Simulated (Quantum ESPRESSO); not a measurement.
**Cd$_{4}$Te$_{3}$Se: field gradients at the nuclei**

```
CELL_PARAMETERS angstrom
      4.57194     0.00000     0.00000
      0.00000     9.15408     0.00000
      0.00000     0.00000     6.43104
ATOMIC_POSITIONS crystal
  Cd 0.00000 0.00000 0.97769
  Cd 0.50000 0.76250 0.50901
  Cd 0.50000 0.23750 0.50901
  Cd 0.00000 0.50000 0.00598
  Te 0.00000 0.75668 0.24978
  Te 0.00000 0.24332 0.24978
  Te 0.50000 0.50000 0.74712
  Se 0.50000 0.00000 0.75165
```
Geometry: a computed entry of the Materials Project; it was not checked against measured cells. It is Cd4Te3Se in Pmm2; whether this form has been observed was not checked. Stability against distortions was not tested.

Convention: |Vzz| is the largest principal value, η_Q = (Vxx − Vyy)/Vzz, |C_Q| = |eQVzz/h|. Cores are frozen. Cd, Te, Se had no test against all-electron runs. Spin–orbit coupling is left out, a limit on Te. Where η passes 0.9 the sign of Vzz means little. The structure is static (0 K, no zero-point motion).

Question: What do the calculations give at each independent site (field gradients by a PBE PAW density (pw.x of a modified build of Quantum ESPRESSO, JTH datasets) with the all-electron reconstruction of Petrilli and co-workers, 20 Ha, k-mesh 5×3×4 through Γ)?…

Answer: 
```
site              site symmetry  Vzz (a.u.)   η_Q  ∣C_Q∣ (MHz)
----------------  -------------  ----------  ----  -----------
Cd1 (atom 1)                mm2       0.039  0.78            –
Cd2 (atoms 2, 3)              m       0.090  0.74            –
Cd3 (atom 4)                mm2       0.025  0.79            –
Te1 (atoms 5, 6)              m       0.334  0.35            –
Te2 (atom 7)                mm2       0.390  0.19            –
Se (atom 8)                 mm2       0.284  0.98            –
```
